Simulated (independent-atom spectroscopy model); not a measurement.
Calculated thin-foil intensities (RBEB ionisation, xraylib yields and rates) for an ideal detector. Only a fixed set of main lines is modelled (Kα, Kβ; from Sc Lℓ, Lη, Lα, Lβ1-4,6,15, Lγ1-3; from Gd Mα and Mβ, which are rough), and Siegbahn partners within 80 eV are merged at their weighted mean. Lines under 0.5 % are left out. Conditions: 200 keV beam, spectrum up to 20 keV.

Problem. Every element of the compound shows at least one peak. Which elements are present, and in what ratio?

| energy (keV) | relative intensity |
| --- | --- |
| 1.120 | 4.7 |
| 1.155 | 1.8 |
| 1.282 | 100.0 |
| 1.317 | 42.3 |
| 1.384 | 5.9 |
| 1.482 | 1.5 |
| 1.542 | 0.54 |
| 1.694 | 35.5 |
| 1.752 | 15.2 |
| 1.823 | 2.1 |
| 3.045 | 3.7 |
| 3.272 | 1.2 |
| 3.443 | 99.4 |
| 3.663 | 42.1 |
| 3.734 | 17.6 |
| 3.792 | 0.75 |
| 3.905 | 11.8 |
| 4.132 | 5.1 |
| 4.376 | 3.5 |
| 10.532 | 81.9 |
| 11.724 | 12.0 |
| 13.375 | 22.0 |
| 14.958 | 3.4 |

In this model the signal per atom, relative to the largest, is 0.938 for the peak at 1.282, 1.00 for the peak at 1.694, 0.932 for the peak at 3.443.

Solution. RbSn₃As₃. Assignments: 1.120 As Lℓ, 1.155 As Lη, 1.282 As Lα1,2, 1.317 As Lβ1, 1.384 As Lβ3,4, 1.482 Rb Lℓ, 1.542 Rb Lη, 1.694 Rb Lα1,2, 1.752 Rb Lβ1, 1.823 Rb Lβ3,4, 3.045 Sn Lℓ, 3.272 Sn Lη, 3.443 Sn Lα1,2, 3.663 Sn Lβ1, 3.734 Sn Lβ3,4, 3.792 Sn Lβ6, 3.905 Sn Lβ2,15, 4.132 Sn Lγ1, 4.376 Sn Lγ2,3, 10.532 As Kα1,2, 11.724 As Kβ1,3, 13.375 Rb Kα1,2, 14.958 Rb Kβ1,3. Intensity over signal per atom gives As 100.0/0.938 ≈ 110, Rb 35.5/1.00 ≈ 36, Sn 99.4/0.932 ≈ 110, in the ratio 3 : 1 : 3.
